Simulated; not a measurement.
Relaxed-ion elastic tensor of MoPt (CsCl type, Pm-3m) in GPa (Voigt order), r²SCAN in a plane-wave PAW code; density 15.35 g/cm³, 15.75 Å³ per atom.

```tsv
	1	2	3	4	5	6
1	59.8	366	366	0.0	0.0	0.0
2	366	59.8	366	0.0	0.0	0.0
3	366	366	59.8	0.0	0.0	0.0
4	0.0	0.0	0.0	97.2	0.0	0.0
5	0.0	0.0	0.0	0.0	97.2	0.0
6	0.0	0.0	0.0	0.0	0.0	97.2
```

**Question.** Is the crystal mechanically stable?

**Answer.** No: the smallest eigenvalue of C is -306 GPa.

The start of the workflow was typed in or built on a structure type; neither database checked (COD, Materials Project) lists it. Its standing as an ambient phase is unchecked. The cell was relaxed with r²SCAN under the symmetry of its start. At this level the phase is mechanically unstable. No spin polarisation was allowed. Its formation energy is positive at this level. The cell isn't metastable either, since a tetragonal or orthorhombic strain lowers its energy. As this level gives no gap, shear constants depend on the k-mesh and smearing (Fermi–Dirac, 0.1 eV here). On the denser mesh and wider smearing of the elastic run this cell carries a stress of 0.3 GPa. Scalar-relativistic: spin–orbit coupling is off unless named, which matters more the heavier the elements.

Potentials: the later of the program's two PAW sets.
